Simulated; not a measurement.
AgRhO2:
```
CELL_PARAMETERS angstrom
      1.51221     0.87308     6.11397
     -1.51221     0.87308     6.11397
      0.00000    -1.74615     6.11397
ATOMIC_POSITIONS crystal
  Ag 0.00000 0.00000 0.00000
  Rh 0.50000 0.50000 0.50000
  O  0.88750 0.88750 0.88750
  O  0.11250 0.11250 0.11250
```

Tensor components refer to the Cartesian frame of this cell.

Question: Give the high-frequency dielectric tensor and the Born effective charge tensors of the independent atoms from DFPT, plane-wave PAW LDA.

Answer: 
ε∞:
```
13.5  0.00  0.00
0.00  13.5  0.00
0.00  0.00  14.7
```
Z* of atom 1 (Ag), rows: field, columns: displacement, in e:
```
0.54  0.00  0.00
0.00  0.54  0.00
0.00  0.00  2.22
```
Z* of atom 2 (Rh), rows: field, columns: displacement, in e:
```
3.34  0.00  0.00
0.00  3.34  0.00
0.00  0.00  0.86
```
Z* of atom 3 (O), rows: field, columns: displacement, in e:
```
-1.94   0.00   0.00
 0.00  -1.94   0.00
 0.00   0.00  -1.54
```

Space group R-3m. The workflow started from a Materials Project entry (that database holds measured and hypothetical structures alike); the Crystallography Open Database copy checked does not list it. Its standing as an ambient phase is unchecked. The LDA relaxation kept the symmetry of its start; of distortions, only those at the zone centre were tested. No spin polarisation was allowed. Spin–orbit coupling is left out wherever it is not named.

Potentials: the later of the program's two PAW sets.
